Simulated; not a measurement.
Consider the following.

MgCdS$_{2}$:
```cif
data_CdMgS2
_chemical_formula_sum 'Cd1 S2 Mg1'
_space_group_name_H-M_alt 'P 1'
_space_group_IT_number 1
_cell_length_a 4.07500
_cell_length_b 4.07500
_cell_length_c 6.57316
_cell_angle_alpha 90.000
_cell_angle_beta 90.000
_cell_angle_gamma 120.000
loop_
_space_group_symop_operation_xyz
  'x, y, z'
loop_
_atom_site_label
_atom_site_type_symbol
_atom_site_fract_x
_atom_site_fract_y
_atom_site_fract_z
_atom_site_occupancy
Cd1 Cd 0.33333 0.66667 0.00639 1
S1 S 0.33333 0.66667 0.39031 1
Mg1 Mg 0.66667 0.33333 0.50006 1
S2 S 0.66667 0.33333 0.87324 1
```

This is the PBEsol-relaxed structure.

### Question
All from plane-wave PAW PBEsol, unless another level is named. Predict the static dielectric constant ε0 (ions relaxed, cell fixed).

### Answer
7.83 (xx = yy), 8.24 (zz).

### Question
Next, the Born charges (a third of the trace)?

### Answer
Cd +2.05, S -2.07 to -1.92, Mg +1.95 e.

### Question
And the electronic dielectric constant ε∞ (DFPT)?

### Answer
5.05 (xx = yy), 5.05 (zz).

Space group P3m1. The start of the workflow was typed in or built on a structure type; neither database checked (COD, Materials Project) lists it. Whether it is the stable phase at ambient conditions was not checked. The cell was relaxed with PBEsol under the symmetry of its start; its stability against distortions is not shown here. The volume moved by 22 % from the start of the relaxation. Scalar-relativistic: spin–orbit coupling is off unless named, which matters more the heavier the elements.

Potentials: the earlier of the program's two PAW sets. The files were generated under PBE; for other functionals the program regenerates the frozen cores, and for LDA and PBEsol the local potential too.
